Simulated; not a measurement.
Method: r2SCAN, no spin polarisation; PAW, plane waves to 500 eV, 11×11×9 Γ-centred mesh, fermi-dirac occupations (width 0.0153 eV), atoms fixed.

Computed maps in the lattice plane spanned by a (left to right, 3.62 Å, 11 points from zero) and b (bottom to top, 3.62 Å, 11 points from zero), 120° apart, at height 0.500 along c. The fields are smooth PAW ones with compensation charges, not the true ones near nuclei.

Valence density. Digits on a logarithmic scale: 0 up to 0.03 e/Å³, each further digit a factor of 1.6, 9 from 1.3 e/Å³ up:
```
44567776544
55666666554
66643466655
77633677666
77646777667
77667776467
76667763367
65566643466
54556666665
44456777654
44567777654
```

ELF. Ten even steps from '0' (0.15) to '9' (0.85):
```
12478887421
24532235422
67302037644
88222288757
98202898338
98338982028
87578822228
64467302037
22245322354
11247888742
01268998621
```

Question: The cell is NbSi$_{2}$. Which atoms lie within 0.2 Å of this plane, and where (fractions of a and b)?

Answer: Si at (0.33, 0.67), Si at (0.67, 0.33). The whole cell:
```xyz
3
Lattice="3.6218 0.0000 0.0000 -1.8109 3.1366 0.0000 0.0000 0.0000 3.8585" Properties=species:S:1:pos:R:3 pbc="T T T"
Nb    0.0000    0.0000    0.0000
Si   -0.0002    2.0911    1.9292
Si    1.8107    1.0454    1.9292
```

Origin: a known structure type with other elements, at an estimated volume, so it need not be a known compound. Caveats: atoms or cell far from equilibrium.

Run time: the run behind this (3 atoms in its input) took 75 s (wall time) on one thread (processor not recorded). The program was a development build.
